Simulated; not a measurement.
Input:

Input:
```yaml
crystal:
  lattice:
    - [0.0, 3.24713, 3.24713]
    - [3.24713, 0.0, 3.24713]
    - [3.24713, 3.24713, 0.0]
  atoms:
    - { symbol: La, position: [0.0, 0.0, 0.0] }
    - { symbol: Te, position: [0.5, 0.5, 0.5] }
kpoints:
  mp_grid: { grid: [11, 11, 11] }
hamiltonian:
  xc: r2scan
  pseudopotentials: { kind: paw }
scf:
  occupations: { method: gaussian, width: 0.05 }
relax:
  f_tol: 0.01
  max_steps: 60
  cell: { stress_tol: 0.008 }
output: { eigenvalues: true }
```

Output (shortened):

```
Pseudopotential: La, paw, valence charge 11
Pseudopotential: Te, paw, valence charge 16
Functional definition: r2SCAN
Crystal: 2 atoms, lattice volume = 68.475 Å³
Basis set: ecut = 500 eV, 1807 PW (Γ), exchange–correlation on 144×144×144 points (64 copies of the dense FFT grid, shifted against one another)
Bands: 18, of which v1, the nominal top of the filled ones, is band 14 counted from 1 (13 counted from 0)
Symmetry: 48 space group operations
Space group: Fm-3m (ITA 225), of the structure as read, at distance tolerance 4.1e-5 Å
k-points: 56 of 1331
SCF iter   1: F=—  HF=-13263.146755 eV  |F-HF|=—  |Δ(HF+E_count)|=         —  Δρ=8.78e-3  dr2=7.51e-2  dr2_τ=3.25e-3  ethr=1.77e-3  ⟨swp⟩=5.7  Hψ=4819  notcnv=0
preconditioner: auto → Kerker (q_TF=auto, 2.336 Å⁻¹)
SCF iter   2: F=—  HF=-13263.176424 eV  |F-HF|=—  |Δ(HF+E_count)|=   2.97e-2  Δρ=4.19e-3  dr2=2.06e-2  dr2_τ=7.81e-4  ethr=2.78e-4  ⟨swp⟩=3.2  Hψ=2345  notcnv=0  defer=19
SCF iter   3: F=—  HF=-13263.171015 eV  |F-HF|=—  |Δ(HF+E_count)|=   5.41e-3  Δρ=8.45e-4  dr2=6.34e-4  dr2_τ=4.18e-5  ethr=7.62e-5  ⟨swp⟩=3.5  Hψ=1981  notcnv=0  defer=19
SCF iter   4: F=—  HF=-13263.171174 eV  |F-HF|=—  |Δ(HF+E_count)|=   1.59e-4  Δρ=3.07e-4  dr2=9.46e-5  dr2_τ=2.24e-6  ethr=2.35e-6  ⟨swp⟩=2.0  Hψ=1701  notcnv=0  defer=19
SCF iter   5: F=—  HF=-13263.171172 eV  |F-HF|=—  |Δ(HF+E_count)|=   2.11e-6  Δρ=1.20e-4  dr2=1.49e-5  dr2_τ=1.72e-7  ethr=3.50e-7  ⟨swp⟩=2.0  Hψ=1687  notcnv=0  defer=19
SCF iter   6: F=—  HF=-13263.171177 eV  |F-HF|=—  |Δ(HF+E_count)|=   4.45e-6  Δρ=2.33e-5  dr2=4.04e-7  dr2_τ=1.36e-8  ethr=5.52e-8  ⟨swp⟩=2.0  Hψ=1417  notcnv=0  defer=19
SCF iter   7: F=-13263.171177 eV  HF=-13263.171177 eV  |F-HF|=1.54e-8  |Δ(HF+E_count)|=   3.95e-7  Δρ=7.28e-6  dr2=6.95e-8  dr2_τ=5.00e-10  ethr=3.70e-10  ⟨swp⟩=8.8  Hψ=5312  notcnv=0
SCF 1 converged in 7 iterations: F = -13263.171177 eV  dr2 = 6.95e-8
relax step   1: F+E_penalty+E_count = -13263.17117707 eV  Δ(F+E_penalty+E_count) = +0.000e0 eV  max|allowed force component| = 0.0 eV/Å  Δτ_max = 0.0000 Å  P = +0.009 GPa  Ω = 68.475 Å³  (7 SCF iters, dr2 threshold 1.00e-7 eV, accepted)
Crystal: 2 atoms, lattice volume = 68.494 Å³
iter 1 solved again at ethr=6.19e-10 eV; its pass at ethr=3.10e-3 eV (dr2=1.67e-7 eV) is discarded
SCF iter   1: F=—  HF=-13263.171173 eV  |F-HF|=—  |Δ(HF+E_count)|=         —  Δρ=1.10e-5  dr2=1.36e-7  dr2_τ=2.80e-7  ethr=6.19e-10  ⟨swp⟩=2.2  Hψ=7711  notcnv=0
preconditioner: auto → Kerker (q_TF=auto, 2.336 Å⁻¹)
SCF iter   2: F=—  HF=-13263.171174 eV  |F-HF|=—  |Δ(HF+E_count)|=   1.40e-6  Δρ=7.40e-6  dr2=5.73e-8  dr2_τ=5.73e-10  ethr=5.04e-10  ⟨swp⟩=2.0  Hψ=1490  notcnv=0
SCF iter   3: F=—  HF=-13263.171174 eV  |F-HF|=—  |Δ(HF+E_count)|=   2.62e-8  Δρ=3.15e-6  dr2=1.14e-8  dr2_τ=1.12e-10  ethr=2.12e-10  ⟨swp⟩=2.0  Hψ=1210  notcnv=0
SCF iter   4: F=—  HF=-13263.171174 eV  |F-HF|=—  |Δ(HF+E_count)|=   1.03e-8  Δρ=8.98e-7  dr2=7.03e-10  dr2_τ=1.96e-11  ethr=4.23e-11  ⟨swp⟩=2.4  Hψ=1425  notcnv=0
SCF iter   5: F=-13263.171174 eV  HF=-13263.171174 eV  |F-HF|=9.09e-11  |Δ(HF+E_count)|=  9.22e-10  Δρ=3.00e-7  dr2=6.36e-11  dr2_τ=1.47e-12  ethr=1.00e-12  ⟨swp⟩=5.1  Hψ=3702  notcnv=0
SCF 2 converged in 5 iterations: F = -13263.171174 eV  dr2 = 6.36e-11
relax step   2: F+E_penalty+E_count = -13263.17117416 eV  Δ(F+E_penalty+E_count) = +2.917e-6 eV  max|allowed force component| = 0.0 eV/Å  Δτ_max = 0.0000 Å  P = -0.006 GPa  Ω = 68.494 Å³  energy of the carried Pulay correction = -3.146e-6 eV  (5 SCF iters, …
Crystal: 2 atoms, lattice volume = 68.494 Å³
iter 1 solved again at ethr=1.92e-7 eV; its pass at ethr=3.10e-3 eV (dr2=5.18e-5 eV) is discarded
SCF iter   1: F=—  HF=-13263.171173 eV  |F-HF|=—  |Δ(HF+E_count)|=         —  Δρ=6.13e-7  dr2=2.81e-10  dr2_τ=2.61e-11  ethr=1.92e-7  ⟨swp⟩=3.5  Hψ=8166  notcnv=0
preconditioner: auto → Kerker (q_TF=auto, 2.336 Å⁻¹)
SCF iter   2: F=—  HF=-13263.171174 eV  |F-HF|=—  |Δ(HF+E_count)|=   1.26e-6  Δρ=2.73e-7  dr2=2.70e-11  dr2_τ=2.70e-11  ethr=1.04e-12  ⟨swp⟩=4.0  Hψ=3123  notcnv=0
SCF iter   3: F=—  HF=-13263.171174 eV  |F-HF|=—  |Δ(HF+E_count)|=  2.91e-11  Δρ=1.79e-7  dr2=1.32e-11  dr2_τ=1.03e-12  ethr=9.98e-14 (applied; sched 1.00e-12)  ⟨swp⟩=2.5  Hψ=1504  notcnv=0
SCF iter   4: F=—  HF=-13263.171174 eV  |F-HF|=—  |Δ(HF+E_count)|=  2.55e-11  Δρ=4.70e-8  dr2=1.85e-12  dr2_τ=3.17e-13  ethr=4.89e-14 (applied; sched 1.00e-12)  ⟨swp⟩=3.0  Hψ=2002  notcnv=0
SCF iter   5: F=—  HF=-13263.171174 eV  |F-HF|=—  |Δ(HF+E_count)|=  3.64e-12  Δρ=3.06e-8  dr2=5.70e-13  dr2_τ=9.50e-14  ethr=1.00e-12  ⟨swp⟩=5.1  Hψ=3746  notcnv=0
SCF iter   6: F=-13263.171174 eV  HF=-13263.171174 eV  |F-HF|=3.64e-12  |Δ(HF+E_count)|=  1.82e-12  Δρ=1.88e-8  dr2=2.04e-13  dr2_τ=4.39e-14  ethr=1.00e-12  ⟨swp⟩=4.4  Hψ=3193  notcnv=0
SCF 3 converged in 6 iterations: F = -13263.171174 eV  dr2 = 2.04e-13
relax step   3: F+E_penalty+E_count = -13263.17117416 eV  Δ(F+E_penalty+E_count) = -2.183e-11 eV  max|allowed force component| = 0.0 eV/Å  Δτ_max = 0.0000 Å  P = -0.006 GPa  Ω = 68.494 Å³  stress off target by 6.43e-3 GPa  SCF on the basis re-selected at this …
basis re-selected at this cell: Δ(F+E_penalty+E_count) = -2.183e-11 eV, ΔP =  0.000 GPa vs the last step
the relaxation is at rest under the 48 symmetry operations that the run kept from its start: a minimum is not shown …
SCF converged after 6 iterations
Stability not checked: this state was not tested for a lower state beside it, because too few of the mixer's solves of this state at the end of the SCF gave a …
Free energy (F): -13263.171174 eV
Harris-Foulkes:  -13263.171174 eV  (|F-HF|=3.64e-12)
Internal energy: -13263.169344 eV  (E = F + TS)
E sigma→0 (E₀):  -13263.170259 eV
Entropy (-TS):   -0.001830 eV (-0.915 meV/atom)
Fermi energy:    11.392631 eV
--- Per-component energies (eV) ---
  E_band       = -305.887310
  E_kinetic    = 372.248763
  E_local      = -1663.125039  (includes V_loc(G=0)·N_el)
  E_nonlocal   = -214.768131
  E_hartree    = 956.907515
  E_xc         = -247.772944
  E_vxc        = -272.060724  (∫ρ·V_xc dr)
  E_paw        = -10125.690137  (= ΣΔE_a)
  E_vpaw       = -456.627608  (= ΣTr[D̂ρ^β])
  E_aug_tail   = -0.000039  (compensation charges beyond the density's cutoff)
  E_vtau       = 14.630433  (kinetic-family band-sum trace: ∫τ·v_τ [+ j·A + Jᵃ·Aᵃ] dr)
  E_ewald      = -2341.322700
  E_core_change = 0.353368  (= ΣΔE_core)
  E_smearing   = -0.001830  (= −TS)
  E_closure    = 0.000000  (closes the sum)
  Σ components = -13263.171174   (vs F -13263.171174, Δ=0.00e0)
  [band-id]    e_kinetic+e_local+e_nonlocal+2·e_hartree+e_vxc+e_vpaw+e_augmentation_tail+e_vtau = -305.887315   (vs E_band -305.887310, Δ=-4.98e-6)
--- Forces (eV/Å), atoms counted from 1 ---
  atom   1  La     0.00000000     0.00000000     0.00000000
  atom   2  Te     0.00000000     0.00000000     0.00000000
  max |Σ_I F_I| component: 0.0 eV/Å
--- Stress (GPa, compression-positive) ---
       -0.006432       0.000000       0.000000
        0.000000      -0.006432       0.000000
        0.000000       0.000000      -0.006432
  P = ⅓ Tr σ = -0.0064 GPa (-0.064 kbar)
--- Band table (eV; the first three rows and the last of 56) ---
  k-point 0: bands = ["-27.1001", "-27.1001", "-27.0752", "-27.0752", "-27.0752", "-23.4856", "-6.7165", "-6.7165", "-6.7165", "-1.5462", "8.6937", "8.6937", "8.6937", "11.3778", "11.3778", "11.3778", "12.0097", "12.0097"]
  k-point 1: bands = ["-27.1001", "-27.1001", "-27.0752", "-27.0752", "-27.0752", "-23.4840", "-6.7552", "-6.7172", "-6.7172", "-1.4654", "8.3442", "8.4952", "8.4952", "11.4067", "11.4832", "11.4832", "12.2233", "12.2233"]
  k-point 2: bands = ["-27.1001", "-27.1001", "-27.0751", "-27.0751", "-27.0751", "-23.4795", "-6.8548", "-6.7190", "-6.7190", "-1.2477", "7.5998", "8.0717", "8.0717", "11.4761", "11.7557", "11.7557", "12.5714", "12.5714"]
  k-point 55: bands = ["-27.1026", "-27.1000", "-27.0749", "-27.0748", "-27.0742", "-23.4543", "-6.9198", "-6.9083", "-6.8339", "-0.9190", "6.9804", "7.4595", "7.5290", "11.6725", "12.0830", "12.7430", "12.7561", "12.7926"]
--- Relaxed structure (2 steps of the walk, 2 accepted, 1 SCFs on fresh bases) ---
  F+E_penalty+E_count = -13263.17117416 eV   max|allowed force component| = 0.0 eV/Å   (the final SCF, on the basis selected at the relaxed cell)
  cell:  # Å, volume = 68.4939 Å³
    - [0.0, 3.247436641343902, 3.247436641343902]
    - [3.247436641343902, 0.0, 3.247436641343902]
    - [3.247436641343902, 3.247436641343902, 0.0]
  atoms:
    - { symbol: La, position: [0.0, 0.0, 0.0] }
    - { symbol: Te, position: [0.5, 0.5, 0.5] }
```

Cost: very roughly 13 core-seconds on shared cores.

The first step of the workflow began from a Materials Project structure, measured or hypothetical; the Crystallography Open Database files this formula in space group No. 225, but the cells were not matched. Whether it is the stable phase at ambient conditions was not checked. Symmetry was held in the r²SCAN relaxation; its stability against distortions is not shown here. Scalar-relativistic: spin–orbit coupling is off unless named, which matters more the heavier the elements.

Potentials: the later of the program's two PAW sets.

The program is a plane-wave DFT code.
